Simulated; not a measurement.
Sb: stiffness from a series of strains

```
CELL_PARAMETERS angstrom
-1.50500 1.50500 2.48000
1.50500 -1.50500 2.48000
1.50500 1.50500 -2.48000
ATOMIC_POSITIONS crystal
Sb 0.00000 0.00000 0.00000
```

The conventional cell has a = 3.010 Å, b = 3.010 Å, c = 4.960 Å, α = 90.00°, β = 90.00°, γ = 90.00°. Sb (atom 1) is surrounded by 12 Sb at 3.01 to 3.27 Å.

The cell comes from COD entry 9013010, which wasn't checked; take it as a given geometry.

No spin–orbit coupling, which matters for the heavy atoms here.

Level of theory: DFT, PBEsol, all-electron LAPW, scalar-relativistic.

Numerical set-up: a Γ-centred 19×19×19 k mesh, Fermi–Dirac smearing of 0.05 eV, basis error target 0.25 meV/atom, no spin polarisation.

The strain is applied along the Cartesian axes of the cell as listed (the other components stay zero). Fractional coordinates are held (clamped ions).

σ is the change of stress from the unstrained cell, whose pressure is 15.13 GPa (positive in compression); in σ tension is positive, so slopes are stress–strain coefficients at that pressure. In a metal the k mesh adds noise.

Only quantities that a quadratic follows smoothly over the whole series are listed; rougher ones are left out.

```
εxx = εyy  σzz (GPa)  σxx (GPa)
  -0.0300      -7.82     -10.32
  -0.0200      -4.97      -6.52
  -0.0100      -2.29      -3.15
   0.0000       0.00       0.00
   0.0200       3.62       5.57
   0.0300       5.36       7.86
```

**Question.** Fit the series and read off the stiffness at zero strain.

**Answer.** Least-squares fits y = p0 + p1 x + p2 x² to the rows give σzz (GPa): p1 = 218, p2 = -1400; σxx (GPa): p1 = 303, p2 = -1400. So C13 + C23 = 218 GPa and C11 + C12 = 303 GPa, for these axes.

**Question.** One run, at εxx = εyy = 0.0100, is withheld. Predict its row.

**Answer.** The fits give 2.00, 2.92; the run gave 1.92, 2.93.

Timing: 7 timed runs behind this took 52 to 55 s of wall time each (median 53 s), on one thread of Arm Neoverse V2. Launch command: `dft run input.yaml --threads 1 --pin off --max-ram 3072MiB --backend cpu --events-out ev --progress --plain --runs-dir out`. The hosts were shared with other jobs. The program was a development build.
